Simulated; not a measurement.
**Stability test of a Zr2Se cell**

Method: DFT PBE, scalar-relativistic, plane waves, PAW. Settings: cutoff 420 eV, Γ-centred mesh 20×20×20 on the computed 3-atom cell, Gaussian smearing of 0.10 eV; no spin polarisation.

The cell below (3 atoms, I4/mmm (No. 139)) is relaxed within its symmetry. It is a trial structure, and others of Zr2Se can lie lower.

```yaml
crystal:
  lattice:
    - [-1.67652, 1.67652, 5.60125]
    - [1.67652, -1.67652, 5.60125]
    - [1.67652, 1.67652, -5.60125]
  atoms:
    - { symbol: Zr, position: [0.64723, 0.64723, 0.00000] }
    - { symbol: Zr, position: [0.35277, 0.35277, 0.00000] }
    - { symbol: Se, position: [0.00000, 0.00000, 0.00000] }
```

For the test a repeat of it with 6 atoms was strained at random by about 1.5 %, the atoms were moved at random (σ = 0.15 Å), and all was relaxed without symmetry on a coarse k mesh with 0.1 eV smearing.

For metals, differences of a few meV/atom aren't resolved.

(1) Does it come back?

Answers

(1) It returns to I4/mmm (No. 139), within 1 meV/atom of the start's energy. No instability shows in this cell, though one random start can't exclude a very soft mode.

Cost: 3 runs of about 11 core-minutes in all, on Intel Xeon Platinum 8375C (Ice Lake) (shared hosts).